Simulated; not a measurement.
One crystal and one scan (energy against volume) at two levels, PBE (plane waves to 420 eV, PAW, scalar-relativistic) and PBEsol (plane waves to 420 eV, PAW, scalar-relativistic), each from its own relaxed cell and on its own mesh. The cell shown is that of PBE.

hypothetical Au (diamond)

```
Au
1.0
    0.00000     3.08086     3.08086
    3.08086     0.00000     3.08086
    3.08086     3.08086     0.00000
Au
2
Direct
  0.75000   0.75000   0.75000
  0.50000   0.50000   0.50000
```

This relaxed cell (volume V₀) is scaled evenly in all directions, its shape held. Symmetry pins the atoms to their sites.

E stands for the smeared free energy. Au was placed on the diamond prototype; in this space group it isn't among the measured cells at hand, so it is a hypothetical phase, unless it forms under other conditions; the measured ambient cells at hand have space group No. 225. Au was relaxed with its symmetry unable to fall. Spin-orbit coupling is left out, though Au is heavy. Both scans cover V/V₀ from 0.840 to 1.160.

ΔE (meV/atom), each from the relaxed starting cell of its own level:

| V/V₀ | PBE | PBEsol |
|---|---|---|
| 0.840 | 184 | 223 |
| 0.872 | 108 | 131 |
| 0.904 | 56 | 68 |
| 0.936 | 23 | 28 |
| 0.968 | 5 | 7 |
| 1.000 | 0 | 0 |
| 1.032 | 5 | 6 |
| 1.064 | 17 | 21 |
| 1.096 | 36 | 44 |
| 1.128 | 60 | withheld |
| 1.160 | 87 | 107 |

**Question.** Estimate the PBEsol value at 1.128 from the PBE value there and the ratio of the two levels in the two nearest given rows on that side of the minimum.

**Answer.** At 1.096 and 1.160 the ratio PBEsol/PBE averages 1.226, which gives 1.226 × 60 = 74 meV/atom. The calculation gives 73 meV/atom, +21.7 % against PBE.

(A scan under strain: stresses follow from slopes of the energy per volume, elastic moduli from its curvatures.)
